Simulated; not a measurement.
**Trial inputs on MnO**

All trials start from this input:

```yaml
crystal:
  lattice:
    - [2.9712935166, -1.7169813801, 0.0]
    - [2.9712935166, 1.7169813801, 0.0]
    - [-1.9846287531, 0.0, 2.8103092467]
  atoms:
    - { symbol: Mn, position: [0.500199, 0.500199, 0.500665], spin: 4.0 }
    - { symbol: O, position: [0.7498025, 0.7498025, 0.249336] }
basis:
  ecutwfc: 420
kpoints:
  mp_grid: { grid: [6, 6, 6] }
hamiltonian:
  xc: pbe
scf:
  occupations: { method: gaussian, width: 0.1 }
  lower_state_search: "off"
output:
  forces: true
  stress: true
  eigenvalues: true
  populations: true
magnetization:
  spin_polarized: true
```

Command:

```bash
dft run input.yaml --threads 1 --pin off --max-ram 1331MiB --backend cpu --events-out ev --progress --plain --runs-dir out
```

The run converges in 10 SCF iterations on 68 irreducible k-points: pressure -3.82 GPa, no gap, cell moment 4.99 μB.

Settings here are deliberately varied, not converged. Each trial's input is given as a difference from the reference's; energies are extrapolated to zero smearing where there is one, and pressure is positive in compression.

**Question.** Trial 1:

```diff
 crystal:
   lattice:
-    - [2.9712935166, -1.7169813801, 0.0]
-    - [2.9712935166, 1.7169813801, 0.0]
-    - [-1.9846287531, 0.0, 2.8103092467]
+    - [2.9712935166, -1.7169813801, 0.0]
+    - [2.9712935166, 1.7169813801, 0.0]
+    - [5.9425870332, 0.0, 0.0]
   atoms:
-    - { symbol: Mn, position: [0.500199, 0.500199, 0.500665], spin: 4.0 }
+    - { symbol: Mn, position: [0.500199, 0.500199, 0.500665] }
 basis:
-  ecutwfc: 420
+  ecutwfc: 60
 scf:
-  lower_state_search: "off"
+  max_iter: 60
 output:
-  populations: true
 magnetization:
+  initial_magnetization: 6.0
```

What does the program give?

**Answer.** The program refuses the input:

```text
Error: invalid value for `crystal.lattice`: the lattice is degenerate (Ω = 0 Å³): its volume is under 1e-10 Å³
```

Next try, with these keys changed back:

```diff
 crystal:
   lattice:
-    - [2.9712935166, -1.7169813801, 0.0]
-    - [2.9712935166, 1.7169813801, 0.0]
-    - [5.9425870332, 0.0, 0.0]
+    - [2.9712935166, -1.7169813801, 0.0]
+    - [2.9712935166, 1.7169813801, 0.0]
+    - [-1.9846287531, 0.0, 2.8103092467]
```

The run converges in 18 SCF iterations on 68 irreducible k-points: energy 436 eV per atom above the reference, pressure -4347 GPa (unreliable at so low a cutoff), largest force 0.478 eV/Å (unreliable too), no gap, cell moment 0.00 μB. It warns that the cutoff lies under the recommended one, 420 eV for these potentials; that an atom started with the most moment that its open shells hold, not with the one typed; that the starting moments were lost.

**Question.** Trial 2:

```diff
 crystal:
   atoms:
-    - { symbol: Mn, position: [0.500199, 0.500199, 0.500665], spin: 4.0 }
+    - { symbol: Mn, position: [0.500199, 0.500199, 0.500665], spin: 5.0 }
 basis:
+  precision: f64
 kpoints:
-  mp_grid: { grid: [6, 6, 6] }
+  mp_grid: { grid: [1, 1, 1], shift: [0.53, 0.21, 0.43] }
```

What does the program give?

**Answer.** The run converges in 10 SCF iterations on 1 irreducible k-point: energy 410 meV per atom below the reference, pressure -7.33 GPa, largest force 0.187 eV/Å, gap on the sampled k-points 1.93 eV (the reference is a metal, so it comes from the sampling or the changed settings), cell moment 5.00 μB.

**Question.** Trial 3:

```diff
 crystal:
   atoms:
-    - { symbol: Mn, position: [0.500199, 0.500199, 0.500665], spin: 4.0 }
-    - { symbol: O, position: [0.7498025, 0.7498025, 0.249336] }
+    - { symbol: Mn, position: [0.500199, 0.500199, 0.500665], spin: 4.42 }
+    - { symbol: O, position: [0.7498025, 0.7498025, 0.249336], spin: 0.23 }
 basis:
-  ecutwfc: 420
+  ecutwfc: 160
 hamiltonian:
-  xc: pbe
+  xc: blyp
 scf:
+  mixing: { algorithm: broyden, beta: 0.089 }
+  initial_density: { chi_scale: 0, normalization: atom }
+  max_iter: 61
```

What does the program give?

**Answer.** The run converges in 58 SCF iterations on 68 irreducible k-points: pressure -8.77 GPa (unreliable at so low a cutoff), largest force 0.007 eV/Å (unreliable too), no gap, cell moment 3.16 μB. It warns that the cutoff lies under the recommended one, 420 eV for these potentials; that the state wasn't tested for a lower one. Forces of BLYP on these PAW sets can be off by 10 %.

**Question.** Trial 4:

```diff
 crystal:
   atoms:
-    - { symbol: Mn, position: [0.500199, 0.500199, 0.500665], spin: 4.0 }
-    - { symbol: O, position: [0.7498025, 0.7498025, 0.249336] }
+    - { symbol: Mn, position: [0.500199, 0.500199, 0.500665], spin: 4.42 }
+    - { symbol: O, position: [0.7498025, 0.7498025, 0.249336], spin: 0.23 }
 basis:
-  ecutwfc: 420
+  ecutwfc: 380
```

What does the program give?

**Answer.** The run converges in 12 SCF iterations on 68 irreducible k-points: energy 13.5 meV per atom above the reference, pressure -3.76 GPa, no gap, cell moment 4.99 μB. It warns that the cutoff lies under the recommended one, 420 eV for these potentials.

**Question.** Trial 5:

```diff
 crystal:
   atoms:
-    - { symbol: Mn, position: [0.500199, 0.500199, 0.500665], spin: 4.0 }
+    - { symbol: Mn, position: [0.500199, 0.500199, 0.500665] }
 basis:
-  ecutwfc: 420
+  ecutwfc: high
 kpoints:
-  mp_grid: { grid: [6, 6, 6] }
+  mp_grid: { grid: [3, 3, 2], shift: [0.5, 0.5, 0.5] }
 hamiltonian:
-  xc: pbe
+  xc: pbesol
 scf:
-  lower_state_search: "off"
+  mixing: { algorithm: broyden, ndim: 2, preconditioner: local_kerker }
+  max_iter: 80
+  convergence: { dr2_threshold: "1e-5 eV" }
 output:
-  populations: true
 magnetization:
+  initial_magnetization: 6.0
```

How does this run end?

**Answer.** The program refuses the input:

```text
Error: YAML parse error: error: line 10 column 12: expected `<number> [<unit>]`, got `high`
```

**Question.** Trial 6:

```diff
 crystal:
   atoms:
-    - { symbol: Mn, position: [0.500199, 0.500199, 0.500665], spin: 4.0 }
-    - { symbol: O, position: [0.7498025, 0.7498025, 0.249336] }
+    - { symbol: Mn, position: [0.500199, 0.500199, 0.500665], spin: 4.42 }
+    - { symbol: O, position: [0.7498025, 0.7498025, 0.249336], spin: 0.23 }
-basis:
-  ecutwfc: 420
+basis: {}
 kpoints:
-  mp_grid: { grid: [6, 6, 6] }
+  mp_grid: { grid: [2, 2, 2] }
 hamiltonian:
-  xc: pbe
+  xc: rpbe
+  pseudopotentials: { kind: nc }
```

What happens?

**Answer.** The run converges in 13 SCF iterations on 6 irreducible k-points: at 1306 eV, the cutoff that these potentials take when none is typed, pressure -1.61 GPa, largest force 0.003 eV/Å, no gap, cell moment 5.00 μB. 

**Question.** Trial 7:

```diff
 crystal:
   lattice:
-    - [2.9712935166, -1.7169813801, 0.0]
-    - [2.9712935166, 1.7169813801, 0.0]
-    - [-1.9846287531, 0.0, 2.8103092467]
+    - [3.1662170174, -1.8296191991, 0.0]
+    - [3.1662170174, 1.8296191991, 0.0]
+    - [-2.1148248385, 0.0, 2.9946718193]
   atoms:
-    - { symbol: Mn, position: [0.500199, 0.500199, 0.500665], spin: 4.0 }
+    - { symbol: Mn, position: [0.500199, 0.500199, 0.500665] }
 scf:
-  lower_state_search: "off"
+  n_extra_bands: 0
+  max_iter: 51
 output:
-  populations: true
-magnetization:
-  spin_polarized: true
```

What happens?

**Answer.** The program refuses the input:

```text
Error: inconsistent input (scf.n_extra_bands, scf.occupations.method): n_bands = 11 leaves no empty band above the 11 bands per channel that the deck's 21 electrons occupy, and the occupations search for the Fermi level (a smearing at a finite width, or tetrahedra): a level found among occupied bands alone can fill a metal as an insulator …
```

Next try, with these keys changed back:

```diff
 scf:
-  n_extra_bands: 0
```

The run converges in 8 SCF iterations on 68 irreducible k-points: energy 1.63 eV per atom above the reference, pressure -34.18 GPa, largest force 0.018 eV/Å, no gap.